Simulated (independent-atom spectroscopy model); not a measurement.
## Sn₂ClF₃: microprobe k-ratios

Material: Sn₂ClF₃, density 4.623 g/cm³ (from a DFT-relaxed cell). k-ratios are calculated against notional pure-element standards by Monte Carlo with 8000 tracks; absorption is included, secondary fluorescence is not, and H to Be give no line. Absorption of lines under 1 keV comes from tables that are poor there, so their k-ratios are uncertain by tens of per cent; lines near an edge of the matrix are ill-defined too.

Beam 20 keV at normal incidence, take-off angle 40°.

```
 line  mass share (%)  k-ratio  k / mass fraction  escaping fraction  mean depth (nm)
Sn Lα            72.0    0.658               0.91               0.83              580
Cl Kα            10.8   0.0986               0.92               0.75              610
 F Kα            17.3   0.0399               0.23               0.12              670
```

Run: 0.98 s of CPU time on 1 thread of Intel(R) Xeon(R) Processor @ 2.60GHz (shared host), peak memory 0.87 GiB. The time includes the standards where they had not yet been cached.
